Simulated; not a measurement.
KZnF3 (cubic perovskite, Pm-3m) under volume change, HSE06 in a plane-wave PAW code, scaled uniformly.

```csv
V (Å³/atom),E − E(relaxed) (meV/atom),P (GPa)
12.353,31.8,9.09
12.760,13.3,5.54
13.168,3.2,2.54
13.575,0.0,0.01
13.982,2.8,-2.13
14.389,10.6,-3.93
14.797,22.5,-5.46
```

Task: What does a third-order Birch–Murnaghan fit give for V₀, B₀ and B′?

Result: V₀ = 13.58 Å³/atom, B₀ = 77.4 GPa, B′ = 4.6.

The HSE06 relaxation kept the symmetry of its start.

Potentials: the later of the program's two PAW sets.
